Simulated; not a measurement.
MoPt2 (MoSi2 or CaC2 type) was relaxed and computed twice (plane waves, PAW), once with PBE and once with PBEsol.

```json
[
 {"": "cell", "run 1": "a = 3.3328 Å, b = 3.3328 Å, c = 8.2223 Å, α = 90.00°, β = 90.00°, γ = 90.00°", "run 2": "a = 3.373 Å, b = 3.373 Å, c = 8.312 Å, α = 90.00°, β = 90.00°, γ = 90.00°"},
 {"": "ΔH_f (eV/atom)", "run 1": "-0.23", "run 2": "-0.23"}
]
```

Problem. Which run used which functional?

Solution. Run 1 is PBEsol, run 2 is PBE.

Constructed cells (a structure type filled with these elements, in neither database checked): MoPt2, MoSi2 or CaC2 type. All cells were relaxed under the symmetry of their starts (and spin orders); stability against distortions was not tested throughout. Rows with no word on spin ran without spin polarisation. Spin–orbit coupling is left out wherever it is not named.

Potentials: the earlier of the program's two PAW sets. The files were generated under PBE; for other functionals the program regenerates the frozen cores, and for LDA and PBEsol the local potential too.

The program is a plane-wave DFT code.

Formation energies count from the lowest solids of the elements computed at the same level, not from gases.
